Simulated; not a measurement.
Ga:
```yaml
crystal:
  lattice:
    - [-1.40026, 1.40026, 2.26039]
    - [1.40026, -1.40026, 2.26039]
    - [1.40026, 1.40026, -2.26039]
  atoms:
    - { symbol: Ga, position: [0.00000, 0.00000, 0.00000] }
```

Relaxed with PBEsol. Special points in fractions of this cell's reciprocal vectors: Γ (0.000, 0.000, 0.000); X (0.000, 0.000, 0.500); P (0.250, 0.250, 0.250); N (0.000, 0.500, 0.000); M (0.500, 0.500, -0.500); S (0.346, 0.654, -0.346); S0 (-0.346, 0.346, 0.346); R (-0.192, 0.192, 0.500); G (0.500, 0.500, -0.192).

Question: List the band energies nearest the Fermi level at these points for plane-wave PAW PBEsol with spin–orbit coupling.

Answer: In eV from the Fermi level; about four levels below and three above (degenerate sets whole), none deeper than 8.9 eV; points with the same levels are listed once.

```csv
k,below,above
Γ,–,12.66 12.66 13.10 13.10
X,-2.13 -2.13 -1.19 -1.19,4.02 4.02 5.07 5.07
P,-0.15 -0.15 -0.02 -0.02,2.13 2.13 14.12 14.12
N,-4.91 -4.91 -4.22 -4.22,8.45 8.45 12.09 12.09
M,-4.02 -4.02 -3.72 -3.72,6.67 6.67 6.85 6.85
S,-1.65 -1.65 -1.26 -1.26,8.72 8.72 11.86 11.86
R,-1.35 -1.35 -0.48 -0.48,0.30 0.30 1.34 1.34
```

Space group I4/mmm (body-centred tetragonal). The first step of the workflow began from a Materials Project structure, measured or hypothetical; the Crystallography Open Database copy checked does not list it. It is not the phase usual at ambient conditions (space group No. 64). The PBEsol relaxation kept the symmetry of its start; whether a distortion lowers the energy is not shown.

Potentials: the earlier of the program's two PAW sets. The files were generated under PBE; for other functionals the program regenerates the frozen cores, and for LDA and PBEsol the local potential too.
